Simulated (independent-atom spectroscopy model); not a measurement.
# X-ray reflectivity of La / Si

Simulated: specular X-ray reflectivity by Parratt recursion with Névot-Croce roughness and Henke factors; no beam divergence or background; θ is the grazing angle of incidence, not 2θ. Photon energy 6930.3 eV; layers from the top.

| layer | density (g/cm³) | thickness (nm) | roughness of its top (nm) |
| --- | --- | --- | --- |
| La | 5.3 | 4.22 | 0.49 |
| Si | 2.33 | substrate | 0.33 |

```
θ (°)  log₁₀ R
  0.1    -0.06
 0.15    -0.10
  0.2    -0.15
 0.25    -0.27
  0.3    -0.81
 0.35    -1.05
  0.4    -1.23
 0.45    -1.38
  0.5    -1.53
 0.55    -1.66
  0.6    -1.80
 0.65    -1.93
  0.7    -2.07
 0.75    -2.21
  0.8    -2.36
 0.85    -2.51
  0.9    -2.67
 0.95    -2.84
    1    -3.03
 1.05    -3.23
  1.1    -3.45
 1.15    -3.69
  1.2    -3.94
 1.25    -4.19
  1.3    -4.37
 1.35    -4.42
  1.4    -4.37
 1.45    -4.29
  1.5    -4.22
 1.55    -4.16
  1.6    -4.13
 1.65    -4.12
  1.7    -4.12
 1.75    -4.14
  1.8    -4.18
 1.85    -4.23
  1.9    -4.29
 1.95    -4.37
    2    -4.46
 2.05    -4.56
  2.1    -4.68
 2.15    -4.82
  2.2    -4.99
 2.25    -5.18
  2.3    -5.40
 2.35    -5.69
  2.4    -6.05
 2.45    -6.56
  2.5    -7.12
 2.55    -6.78
```

The reflectivity stays below one half from 0.3° on. Away from its ends the grid shows 2 minima deeper than 0.02 in log₁₀ R, and log₁₀ R is -6.8 at 2.55°.
